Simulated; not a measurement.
Starting cell, Ag2S (anti-fluorite):

```xyz
6
Lattice="0.0000 6.0897 6.0897 3.0449 0.0000 3.0449 3.0449 3.0449 0.0000" Properties=species:S:1:pos:R:3 pbc="T T T"
S      0.0000     0.0000     0.0000
S      3.0449     6.0897     3.0449
Ag     1.5224     1.5224     1.5224
Ag     1.5224     4.5673     4.5673
Ag     4.5673     4.5673     4.5673
Ag     4.5673     7.6122     7.6122
```

The atoms are displaced by Q × the pattern below (from a DFPT mode at L = (0.5, 0.0, 0.0), largest move 1; Q in Å), at fixed cell. (q is in reciprocal vectors of the primitive cell; the cell shown is doubled to hold the pattern.)

```tsv
atom	x	y	z
Ag3	0.577	-0.577	-0.577
Ag4	-0.577	0.577	0.577
Ag5	0.577	-0.577	-0.577
Ag6	-0.577	0.577	0.577
```

Atoms not listed stay in place.

Computed with PBEsol (plane waves to 420 eV, PAW, scalar-relativistic). k mesh 13×13×13 (Γ-centred), Fermi-Dirac smearing 0.05 eV. E stands for the smeared free energy. With partly filled bands, energies and forces of such displacements shift with the k mesh and the smearing. Ag2S was placed on the fluorite prototype; in this space group it isn't among the measured cells at hand, so whether it has been observed is unchecked; the measured ambient cells at hand have space group No. 14. Ag2S was relaxed with its symmetry unable to fall. At this level the bands of Ag2S touch or barely overlap. ΔE is measured from the undisplaced structure. The last digit holds for this mesh only.

```csv
Q (Å),ΔE (meV/cell)
-0.180,230.5
-0.150,158.8
-0.120,101.0
-0.090,56.5
-0.060,withheld
-0.030,6.2
0.000,0.0
0.030,6.2
0.060,withheld
0.090,56.5
0.120,101.0
0.150,158.8
0.180,230.5
```

Question: Fit an even polynomial form (powers 2, 4) to the given rows and predict ΔE at Q = 0.060.

Answer: Least squares on the 11 given rows: ΔE = (6931)·Q² + (5654)·Q⁴, in meV/cell with Q in Å; root-mean-square residual 0.02 meV/cell. At 0.060 the fit gives 25.0 meV/cell; the calculation gives 25.0 meV/cell, the same to the digits shown. The quadratic term alone would give 25.0 meV/cell.

(For displaced atoms, the force is minus the slope of the energy, and its curvature is a force constant, which sets phonon frequencies.)
